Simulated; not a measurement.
BAs:
```cif
data_As3B3
_chemical_formula_sum 'B3 As3'
_space_group_name_H-M_alt 'P 1'
_space_group_IT_number 1
_cell_length_a 3.42902
_cell_length_b 3.42902
_cell_length_c 7.40253
_cell_angle_alpha 90.000
_cell_angle_beta 90.000
_cell_angle_gamma 120.000
loop_
_space_group_symop_operation_xyz
  'x, y, z'
loop_
_atom_site_label
_atom_site_type_symbol
_atom_site_fract_x
_atom_site_fract_y
_atom_site_fract_z
_atom_site_occupancy
B1 B 0.00000 0.50000 0.33333 1
B2 B 0.50000 0.50000 0.66667 1
B3 B 0.50000 0.00000 0.00000 1
As1 As 0.00000 0.50000 0.83333 1
As2 As 0.50000 0.50000 0.16667 1
As3 As 0.50000 0.00000 0.50000 1
```

Relaxed with PBEsol.

Q: Decompose the optical modes at the zone centre into irreducible representations, and say which are infrared and Raman allowed.

A: Point group 622: Γ_opt = A2 + 2B1 + 2B2 + 3E1 + 2E2. Infrared: A2, E1. Raman: E1, E2.

Q: Assign frequencies (DFPT, the unnamed program at the PBEsol level (PAW); without the LO–TO term).

A: B1 170, B2 170, E1 174, E2 268, B1 419, E1 499, A2 615, E2 633, E1 660, B2 664 cm⁻¹.

Subscripts of B labels follow the axes of the standard setting.

Space group P6_422. The start of the workflow was typed in or built on a structure type; neither database checked (COD, Materials Project) lists it. It is not the phase usual at ambient conditions (space group No. 216). Symmetry was held in the PBEsol relaxation; of distortions, only those at the zone centre were tested. Its formation energy is positive at this level, so the cell may be metastable or incomplete.

Potentials: the earlier of the program's two PAW sets. The files were generated under PBE; for other functionals the program regenerates the frozen cores, and for LDA and PBEsol the local potential too.
